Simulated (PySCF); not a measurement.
## Data sheet of C3H6BFN2 (SMILES CN1CN=CB1F)

```csv
quantity,value,level,conditions
dipole moment,2.37 D,"PBE/def2-TZVP, PySCF",[1]
dipole moment,2.27 D,"PBE0/def2-TZVP, PySCF",[1]
highest occupied level,-5.94 eV,"PBE/def2-TZVP, PySCF",[1]
highest occupied level,-7.50 eV,"PBE0/def2-TZVP, PySCF",[1]
mean static polarisability,63.3 bohr³,"PBE/def2-TZVP, PySCF",[1]
mean static polarisability,60.7 bohr³,"PBE0/def2-TZVP, PySCF",[1]
orbital gap,3.87 eV,"PBE/def2-TZVP, PySCF",[1]
orbital gap,6.40 eV,"PBE0/def2-TZVP, PySCF",[1]
```

[1] gas phase, geometry B3LYP-D3(BJ)/def2-SVP.

Each value carries the errors of the level beside it; levels differ from row to row.
